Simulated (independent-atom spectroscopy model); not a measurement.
## Ion backscattering of LiP₅

Material: LiP₅, density 2.337 g/cm³ (from a DFT-relaxed cell). Calculated for a thin film: kinematic factor at the mean atomic weight, Rutherford cross section in the laboratory frame with L'Ecuyer screening, area = atoms × cross section. Energy loss, isotope splitting and nuclear resonances are left out, resolution is ideal, and atoms about as light as the ion give no peak.

Input settings:

```yaml
task: "rbs"
elements: ["Li", "P"]
counts: [1, 5]
density: 2.337   # g/cm^3
ion: "He"
ion_energy: 2.3   # MeV
scattering_angle: 160   # deg
```

Conditions: 2.3 MeV ⁴He ions, scattering angle 160°.

```csv
energy (keV),assignment,relative intensity,kinematic factor,cross section (b/sr)
178,Li,0.38,0.0773,0.00435
1389,P,100.0,0.6040,0.227
```

**Question.** How do the shares of the listed intensity compare with the atomic fractions?

**Answer.** P: 99.6 % of the intensity, 83.3 % of the atoms; Li: 0.4 % of the intensity, 16.7 % of the atoms. The Rutherford cross section grows roughly as Z².
